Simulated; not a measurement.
AlN (wurtzite, space group No. 186) under volume change, plane-wave PAW HSE06, shape and atoms relaxed at each volume.

| V (Å³/atom) | E − E(relaxed) (meV/atom) | P (GPa) | gap on the k-mesh (eV) |
|---|---|---|---|
| 9.439 | [?] | [?] | [?] |
| 9.750 | [?] | [?] | [?] |
| 10.061 | 6.4 | 6.79 | 5.90 |
| 10.373 | 0.0 | -0.03 | 5.62 |
| 10.684 | 6.0 | -5.95 | 5.34 |
| 10.995 | 22.6 | -11.08 | 5.08 |
| 11.306 | 48.5 | -15.52 | 4.83 |

Task: Fill in the missing entries.

Result: 
- 9.750, E − E(relaxed) (meV/atom): 27.1
- 9.750, P (GPa): 14.68
- 9.750, gap on the k-mesh (eV): 6.19
- 9.439, E − E(relaxed) (meV/atom): 64.2
- 9.439, P (GPa): 23.77
- 9.439, gap on the k-mesh (eV): 6.48

Task: What does a third-order Birch–Murnaghan fit give for V₀, B₀ and B′?

Result: V₀ = 10.37 Å³/atom, B₀ = 212 GPa, B′ = 3.8.

Task: How does the gap respond to pressure near equilibrium?

Result: dE_g/d ln V ≈ -9.2 eV, so dE_g/dP = −(dE_g/d ln V)/B₀ ≈ 43 meV/GPa (for the gap sampled on this mesh).

Space group P6_3mc (wurtzite). The cell was relaxed with HSE06 under the symmetry of its start.

Potentials: the later of the program's two PAW sets.
